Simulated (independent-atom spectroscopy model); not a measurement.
## Ce₃TaCl₆O₄: ion backscattering

Material: Ce₃TaCl₆O₄, density 5.045 g/cm³ (from a DFT-relaxed cell). Calculated for a thin film: kinematic factor at the mean atomic weight, Rutherford cross section in the laboratory frame with L'Ecuyer screening, area = atoms × cross section. Energy loss, isotope splitting and nuclear resonances are left out, resolution is ideal, and atoms about as light as the ion give no peak.

Conditions: 2 MeV ⁴He ions, scattering angle 160°.

```
energy (keV)  assignment  relative intensity  kinematic factor  cross section (b/sr)
         742           O                 2.3            0.3708                0.0780
        1288          Cl                16.9            0.6441                 0.388
        1790          Ce               100.0            0.8951                  4.58
        1836          Ta                52.6            0.9178                  7.22
```
